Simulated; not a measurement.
CsCaH₃: settings compared

Run with:

```bash
dft run input.yaml --threads 1 --pin off --max-ram 2560MiB --backend cpu --events-out ev --progress --plain --runs-dir out
```

The input file (plane waves):

```yaml
crystal:
  lattice:
    - [4.507558, 0.0, 0.0]
    - [0.0, 4.507558, 0.0]
    - [0.0, 0.0, 4.507558]
  atoms:
    - { symbol: Cs, position: [0.0, 0.0, 0.0] }
    - { symbol: Ca, position: [0.5, 0.5, 0.5] }
    - { symbol: H, position: [0.0, 0.5, 0.5] }
    - { symbol: H, position: [0.5, 0.0, 0.5] }
    - { symbol: H, position: [0.5, 0.5, 0.0] }
  symmetry: { tolerance: 0.0003 }
kpoints:
  mp_grid: { grid: [4, 4, 4], shift: [0, 0, 0] }
magnetization:
  spin_polarized: false
scf:
  occupations: { method: cold, width: 0.0762 }
hamiltonian:
  pseudopotentials: { kind: paw }
  xc: pbe
basis:
  ecutwfc: 420
output:
  forces: true
  stress: true
  eigenvalues: true
  write_density: true
  write_potential: true
  elf: true
  volumetric_format: npy
relax:
  max_steps: 40
  cell: {}
```

Origin of the cell: a known structure type with other elements, at an estimated volume, so it need not be a known compound.

Output of this run (shortened):

```
SCF iter   1: F=—  HF=-7537.163302 eV  Δρ=7.67e-4  dr2=5.77e-4
SCF iter   2: F=—  HF=-7537.163819 eV  S|Δr|=    0.00e0  Δρ=5.02e-4  dr2=1.68e-4
SCF iter   3: F=—  HF=-7537.164033 eV  S|Δr|=    0.00e0  Δρ=9.76e-5  dr2=1.14e-5
SCF iter   4: F=—  HF=-7537.164094 eV  S|Δr|=    0.00e0  Δρ=4.05e-5  dr2=2.08e-6
SCF iter   5: F=-7537.164094 eV  HF=-7537.164094 eV  S|Δr|=    0.00e0  Δρ=5.42e-6  dr2=2.12e-8
relax step   1: F+E_penalty+E_count = -7537.164094 eV  Δ(F+E_penalty+E_count) = +0.000e0 eV  max|allowed force component| = 0.0 eV/Å  Δτ_max = 0.0000 Å  P = +2.044 GPa  Ω = 91.585 Å³  (5 SCF […]
relax step   2: F+E_penalty+E_count = -7537.204719 eV  Δ(F+E_penalty+E_count) = -4.062e-2 eV  max|allowed force component| = 0.0 eV/Å  Δτ_max = 0.0000 Å  P = -0.006 GPa  Ω = 98.788 Å³  energy […]
relax step   3: F+E_penalty+E_count = -7537.207903 eV  Δ(F+E_penalty+E_count) = -3.184e-3 eV  max|allowed force component| = 0.0 eV/Å  Δτ_max = 0.0000 Å  P = +0.018 GPa  Ω = 98.788 Å³  stress off target by 1.80e-2 GPa […]
SCF 3 converged in 5 iterations: F = -7537.207903 eV  dr2 = 2.31e-11
basis re-selected at this cell: Δ(F+E_penalty+E_count) = -3.184e-3 eV, ΔP = +0.024 GPa vs the last step (what re-selecting the basis moved, of the pressure what is left beyond the Pulay corre […]
SCF converged after 5 iterations
Stability not checked: this state was not tested for a lower state beside it, because cold or Methfessel-Paxton smearing, or corrected tetrahedra, fill the levels in a way that the test cannot read (fill_not_monotonic; […]
Free energy (F): -7537.207903 eV
Harris-Foulkes:  -7537.207903 eV  (|F-HF|=4.27e-11)
Internal energy: -7537.207903 eV  (E = F + TS)
E sigma→0 (E₀):  -7537.207903 eV
Fermi energy:    4.569612 eV
--- Per-component energies (eV) ---
  E_band       = -219.439898
  E_kinetic    = 460.182896
  E_local      = -1099.214957  (includes V_loc(G=0)·N_el)
  E_nonlocal   = 97.618354
  E_hartree    = 371.082696
  E_xc         = -339.183519
  E_vxc        = -333.291592  (∫ρ·V_xc dr)
  E_paw        = -5926.371494  (= ΣΔE_a)
  E_vpaw       = -86.896460  (= ΣTr[D̂ρ^β])
  E_aug_tail   = -0.003495  (compensation charges beyond the density's cutoff)
  E_ewald      = -1101.318384
  E_smearing   = 0.000000  (= −TS)
  Σ components = -7537.207903   (vs F -7537.207903, Δ=0.00e0)
--- Forces (eV/Å), atoms counted from 1 ---
  atom   1  Cs     0.000000    -0.000000     0.000000
  atom   2  Ca    -0.000000    -0.000000    -0.000000
  atom   3  H     -0.000000     0.000000     0.000000
  atom   4  H      0.000000    -0.000000     0.000000
  atom   5  H     -0.000000     0.000000     0.000000
  max |Σ_I F_I| component: 0.0 eV/Å
--- Stress (GPa, compression-positive) ---
        0.017955       0.000000      -0.000000
        0.000000       0.017955      -0.000000
       -0.000000      -0.000000       0.017955
  P = ⅓ Tr σ = 0.0180 GPa (0.180 kbar)
--- Relaxed structure (2 steps of the walk, 2 accepted, 1 SCFs on fresh bases) ---
  F+E_penalty+E_count = -7537.207903 eV   max|allowed force component| = 0.0 eV/Å   (the final SCF, on the basis selected at the relaxed cell)
  cell:  # Å, volume = 98.7878 Å³
    - [4.622757, 0.0, 0.0]
    - [0.0, 4.622757, 0.0]
    - [0.0, 0.0, 4.622757]
  atoms:
    - { symbol: Cs, position: [0.0, 0.0, 0.0] }
    - { symbol: Ca, position: [0.500000, 0.500000, 0.500000] }
    - { symbol: H, position: [0.0, 0.500000, 0.500000] }
    - { symbol: H, position: [0.500000, 0.0, 0.500000] }
    - { symbol: H, position: [0.500000, 0.500000, 0.0] }
```

The same input was run again with these changes:

1. `scf.n_extra_bands` default → 4; `basis.ecutwfc` 420 → "14.7 Ry"
2. `scf.mixing.preconditioner` default → kerker_dos; `scf.lower_state_search` default → light
3. `basis.ecutrho_ratio` default → 8; `scf.n_extra_bands` default → 16
4. `kpoints.mp_grid.grid` [4, 4, 4] → [0, 4, 4]; `scf.max_iter` default → 75

| run | end | SCF iterations | volume (Å³/atom) | max force component (eV/Å) | moment (μB) | ΔE(σ→0) (meV/atom) |
| --- | --- | --- | --- | --- | --- | --- |
| base | converged | 15 | 19.76 | 0.000 | – | 0 |
| 1 | converged | 63 | 20.31 | 0.000 | – | 386.24 |
| 2 | converged | 15 | 19.76 | 0.000 | – | 0.00 |
| 3 | converged | 15 | 19.76 | 0.000 | – | 0.00 |
| 4 | input refused | 0 | – | – | – | – |

Energies are compared only where functional, datasets, charge and starting cell are the same.


Not properties of the system: run 1 (too coarse or loose: `basis.ecutwfc` = "14.7 Ry").

Caveats of the base run: the relaxation held the start's symmetry, so the end may be a saddle point.

Run 1: the cutoff lies below the datasets' advice.

The base run ran for 4.5 s on 1 thread of AMD EPYC 7R13 Processor (Zen 3), with other jobs on the host, peak memory 0.4 GiB, from the program's own first density.
